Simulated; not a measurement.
Computed with DFT PBE, scalar-relativistic, plane waves, PAW. Cutoff 420 eV, Γ-centred meshes of about 0.25 Å⁻¹ or finer for metals and 0.3 Å⁻¹ for insulators (2π included), Gaussian smearing. No spin polarisation.

A search for SnBi4Te relaxed 22 candidates briefly (structure types from databases with the species swapped, cells proposed by chemical analogy and random cells on Wyckoff sites, of up to 12 atoms) and refined the best few.

Formation energies are uncorrected and refer to the elements' standard structures at the same level. The references include grey tin.

Task: What is the best cell found for SnBi4Te?

Result: Space group P3m1 (No. 156), trigonal, a = 4.539 Å, c = 12.112 Å. Around Sn lie 3 Te at 3.04 Å and 3 Bi at 3.48 Å; Bi on its first site is surrounded by 3 Bi at 3.09 Å and 3 Te at 3.64 Å; around Bi on its second site lie 3 Bi at 3.09 Å and 3 Bi at 3.61 Å; Bi on its third site has 3 Bi at 3.09 Å and 3 Bi at 3.61 Å; around Te lie 3 Sn at 3.04 Å and 3 Bi at 3.64 Å; 1 more site not described. It came from a cell proposed by chemical analogy (P3m1). The next of the refined candidates lies 31 meV/atom higher. Its energy over the elements is −0.08 eV/atom, and it has no gap on the mesh. Its phonons weren't computed.

```yaml
crystal:
  lattice:
    - [4.53899, 0.00000, 0.00000]
    - [-2.26949, 3.93088, 0.00000]
    - [0.00000, 0.00000, 12.11184]
  atoms:
    - { symbol: Sn, position: [0.33333, 0.66667, 0.43020] }
    - { symbol: Bi, position: [0.00000, 0.00000, 0.76516] }
    - { symbol: Bi, position: [0.33333, 0.66667, 0.90101] }
    - { symbol: Bi, position: [0.66667, 0.33333, 0.10553] }
    - { symbol: Bi, position: [0.00000, 0.00000, 0.24135] }
    - { symbol: Te, position: [0.66667, 0.33333, 0.55674] }
```

It is the lowest that this search found, not a proven ground state; larger cells weren't tried, and a mixture of other phases may lie lower. Spin–orbit coupling, which can matter for Bi and Te, is left out. The zero gap may come from the functional, which often closes small gaps, or the cell may be a true semimetal. The reference form of Te is held partly by dispersion forces, which this level lacks. The runs of the search kept here took about 180 CPU minutes on Intel(R) Xeon(R) Platinum 8259CL CPU @ 2.50GHz (Skylake/Cascade Lake), a shared host. Some candidate types were left out of the draw beforehand, so a known form may be missing.
